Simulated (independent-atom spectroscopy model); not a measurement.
# X-ray reflectivity of B₄C / ZrN / IrO₂ / Rh / Si

Simulated: specular X-ray reflectivity by Parratt recursion with Névot-Croce roughness and Henke factors; no beam divergence or background; θ is the grazing angle of incidence, not 2θ. Photon energy 8047.8 eV; layers from the top.

| layer | density (g/cm³) | thickness (nm) | roughness of its top (nm) |
| --- | --- | --- | --- |
| B₄C | 2.43 | 2.08 | 0.4 |
| ZrN | 6.19 | 23.9 | 0.69 |
| IrO₂ | 10.31 | 7.57 | 0.54 |
| Rh | 11.87 | 8.42 | 0.42 |
| Si | 2.33 | substrate | 0.27 |

(θ (°), log₁₀ R): (0.070, -0.01), (0.090, -0.01), (0.110, -0.01), (0.130, -0.01), (0.150, -0.01), (0.170, -0.02), (0.190, -0.02), (0.210, -0.02), (0.230, -0.03), (0.250, -0.04), (0.270, -0.04), (0.290, -0.06), (0.310, -0.08), (0.330, -0.13), (0.350, -0.33), (0.370, -1.93), (0.390, -0.39), (0.410, -0.45), (0.430, -1.04), (0.450, -0.94), (0.470, -0.73), (0.490, -1.11), (0.510, -2.66), (0.530, -1.34), (0.550, -1.27), (0.570, -1.71), (0.590, -1.90), (0.610, -1.52), (0.630, -1.50), (0.650, -1.84), (0.670, -2.84), (0.690, -3.16), (0.710, -2.65), (0.730, -3.07), (0.750, -2.99), (0.770, -2.28), (0.790, -2.04), (0.810, -2.06), (0.830, -2.27), (0.850, -2.50), (0.870, -2.48), (0.890, -2.43), (0.910, -2.54), (0.930, -2.83), (0.950, -3.06), (0.970, -2.90), (0.990, -2.76), (1.010, -2.75), (1.030, -2.82), (1.050, -2.88)

The reflectivity stays below one half from 0.35° on. Away from its ends the grid shows 8 minima deeper than 0.02 in log₁₀ R, and log₁₀ R is -2.9 at 1.05°.
